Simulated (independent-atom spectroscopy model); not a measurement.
## X-ray reflectivity of VO₂ / SrTiO₃

Model calculation of the specular X-ray reflectivity by Parratt recursion with Névot-Croce roughness and Henke factors; no beam divergence or background; θ is the grazing angle of incidence, not 2θ. Photon energy 8047.8 eV; layers from the top.

```csv
layer,density (g/cm³),thickness (nm),roughness of its top (nm)
VO₂,4.07,37.3,0.17
SrTiO₃,5.12,substrate,1
```

(θ (°), log₁₀ R): (0.080, -0.01), (0.110, -0.02), (0.140, -0.03), (0.170, -0.04), (0.200, -0.05), (0.230, -0.07), (0.260, -0.11), (0.290, -0.42), (0.320, -0.73), (0.350, -1.17), (0.380, -1.26), (0.410, -1.78), (0.440, -1.65), (0.470, -1.81), (0.500, -2.20), (0.530, -2.10), (0.560, -2.14), (0.590, -2.46), (0.620, -2.53), (0.650, -2.44), (0.680, -2.62), (0.710, -2.85), (0.740, -2.78), (0.770, -2.79), (0.800, -3.00), (0.830, -3.11), (0.860, -3.03), (0.890, -3.10), (0.920, -3.29), (0.950, -3.32), (0.980, -3.27), (1.010, -3.37), (1.040, -3.51), (1.070, -3.51), (1.100, -3.50), (1.130, -3.60), (1.160, -3.70), (1.190, -3.69), (1.220, -3.70), (1.250, -3.80)

The reflectivity stays below one half from 0.29° on. Away from its ends the grid shows 6 minima deeper than 0.02 in log₁₀ R, and log₁₀ R is -3.8 at 1.25°. Above the critical angle this step would barely resolve the fastest fringes.
